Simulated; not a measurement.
NbSnS:
```xyz
6
Lattice="3.8734 0.0000 0.0000 0.0000 3.8734 0.0000 0.0000 0.0000 7.7293" Properties=species:S:1:pos:R:3 pbc="T T T"
Nb     0.0000     1.9367     5.4898
Nb     1.9367     0.0000     2.2394
Sn     0.0000     0.0000     0.0000
Sn     1.9367     1.9367     0.0000
S      1.9367     0.0000     4.8057
S      0.0000     1.9367     2.9236
```
The run is spin-polarised; the two Nb atoms carry small parallel moments, and Sn and S almost none.

Relaxed with r²SCAN.

Problem. Tabulate the valence density and the electron localisation function along the shortest Nb–S contact (2.57 Å), r²SCAN in a plane-wave PAW code.

Solution. 

| distance from Nb (Å) | density (e/Å³) | ELF |
|---|---|---|
| 0.26 | 4.92 | 0.33 |
| 0.38 | 4.89 | 0.57 |
| 0.51 | 4.11 | 0.68 |
| 0.64 | 2.87 | 0.66 |
| 0.77 | 1.71 | 0.53 |
| 0.90 | 0.93 | 0.33 |
| 1.03 | 0.56 | 0.20 |
| 1.15 | 0.45 | 0.23 |
| 1.28 | 0.45 | 0.46 |
| 1.41 | 0.53 | 0.74 |
| 1.54 | 0.67 | 0.88 |
| 1.67 | 0.87 | 0.91 |
| 1.80 | 1.10 | 0.91 |
| 1.92 | 1.25 | 0.87 |
| 2.05 | 1.21 | 0.69 |
| 2.18 | 0.94 | 0.33 |
| 2.31 | 0.54 | 0.04 |

The density is the valence pseudo-density with augmentation charge, so density and ELF within about 1 Å of a nucleus are not all-electron values.

Space group P4/nmm. The start of the workflow was typed in or built on a structure type; neither database checked (COD, Materials Project) lists it. Its standing as an ambient phase is unchecked. Symmetry was held in the r²SCAN relaxation; whether a distortion lowers the energy is not shown. Spin order of the final state: ferromagnetic, chosen from 3 collinear starts compared on coarse meshes (ties went to the first, and starts can fall back to one state), not a proven ground state. Other orbital occupations within this spin state were not tried. No Hubbard U is applied. Spin–orbit coupling is left out wherever it is not named.

Potentials: the earlier of the program's two PAW sets. The files were generated under PBE; for other functionals the program regenerates the frozen cores, and for LDA and PBEsol the local potential too.
